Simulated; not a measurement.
Formation energies at 0 K from r²SCAN in a plane-wave PAW code, against the elements in the same set-up, with no fitted corrections:

```json
[
 {"phase": "Mn5Ge3, P6_3/mcm (Mn on 6g, Mn on 4d, Ge on 6g)", "ΔH_f (eV/atom)": "-0.196"},
 {"phase": "MnGe2, I4/mcm (Mn on 4a, Ge on 8h)", "ΔH_f (eV/atom)": "0.072"}
]
```

Is MnGe, P2_13 (Mn on 4a, Ge on 4a) stable against these phases and the elements? Estimate its formation energy too.

Its ΔH_f is -0.060 eV/atom. The lowest competing mixture is 0.80 Mn5Ge3 + 0.20 Ge (fractions of atoms) at -0.157 eV/atom, so it lies 97 meV/atom above it and would decompose. The full set behind this holds at least three quarters of the ordered compounds of these elements in the selection from the Crystallography Open Database that was checked; others could change the result.

Spin orders computed, not proven ground states: MnGe, P2_13 (Mn on 4a, Ge on 4a) ferromagnetic; Mn5Ge3, P6_3/mcm (Mn on 6g, Mn on 4d, Ge on 6g) ferromagnetic; MnGe2, I4/mcm (Mn on 4a, Ge on 8h) ferromagnetic. Standing as an ambient phase not checked: MnGe, P2_13 (Mn on 4a, Ge on 4a); Mn5Ge3, P6_3/mcm (Mn on 6g, Mn on 4d, Ge on 6g); MnGe2, I4/mcm (Mn on 4a, Ge on 8h). All cells were relaxed under the symmetry of their starts (and spin orders); stability against distortions was not tested throughout. Scalar-relativistic: spin–orbit coupling is off unless named, which matters more the heavier the elements.

Potentials: the later of the program's two PAW sets.

Formation energies count from the lowest solids of the elements computed at the same level, not from gases.

The manganese reference at this level is a Cmcm phase, not α-Mn.
